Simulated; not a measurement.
According to PBE+D3(BJ) (plane waves, PAW), Ce in the fcc (Cu type) structure (Fm-3m) relaxes to a = 4.592 Å. Ce has 12 nearest neighbours from 3.25 Å (cuboctahedral).

Electronic character: metallic (no gap). The magnetic state found is non-magnetic (starting moments vanished).

Its a lies over 2 % below tabulated measurements, which for a 4f metal can also mean another valence state (as α- against γ-cerium).

The cell was relaxed with PBE+D3(BJ) under the symmetry of its start. The workflow began spin-polarised and lost its moments. The volume lies over 15 % below that of the usual cell of this phase: another minimum, or an error of the functional. The 4f shell is in the valence. No Hubbard U is applied. The pairwise dispersion correction was not fitted to metals. Spin–orbit coupling is left out wherever it is not named.

Potentials: the later of the program's two PAW sets.
